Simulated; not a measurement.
Ba:
```
Ba
1.0
    0.00000     3.57551     3.58885
    2.53714     0.00000     3.58885
    2.53714     3.57551     0.00000
Ba
1
Direct
  0.50000   0.50000   0.50000
```

Relaxed with r²SCAN.

Q: Map the electron localisation function on the plane through (0.500, 0.500, 0.500) spanned by u = [1, -1, 1] and v = [-1, 1, 1] in lattice vectors, from DFT-r²SCAN with PAW potentials.

A: x is the fraction of u, y of v (the angle between them is 90°; rows are the nearest grid lines); atoms in the plane: Ba at (0.00, 0.00), Ba at (0.50, 0.50).
```
|0028998410124566666666654210148998200|
|0038997310124555555555554210137998300|
|2379996310124444433344444210136999732|
|8899985100122222111112222210015899988|
|9999863100111111111111111110013689999|
|9998631000110001122211000110001368999|
|4332100000001246889886421000000012334|
|1111001110002579999999752000111001111|
|1111112210014799999999974100122111111|
|2223333210026899865689986200123333222|
|4455554210137999510159997310124555544|
|6666654210148998200028998410124566666|
|6666654210148998200028998410124566666|
|4455554210137999510159997310124555544|
|2223333210026899865689986200123333222|
|1111112210014799999999974100122111111|
|1111001110002579999999752000111001111|
|4332100000001246889886421000000012334|
|9998631000110001122211000110001368999|
|9999863100111111111111111110013689999|
|8899985100122222111112222210015899988|
|2379996310124444433344444210136999732|
|0038997310124555555555554210137998300|
|0028998410124566666666654210148998200|
```
Scale: ten equal steps from -0.003 (start of '0') to 0.879 (end of '9'), in the order '0123456789'; x runs from 0.000 to 1.00, y from 0.000 (bottom) to 1.00 (top).

The density is the valence pseudo-density with augmentation charge, so density and ELF within about 1 Å of a nucleus are not all-electron values.

Space group Fmmm (nearly bcc (W type)). The cell lies within 0.08 Å of space group Im-3m (bcc (W type)), so the lower symmetry may be a remainder of the relaxation. Symmetry was held in the r²SCAN relaxation. Spin–orbit coupling is left out wherever it is not named.

Potentials: the later of the program's two PAW sets.
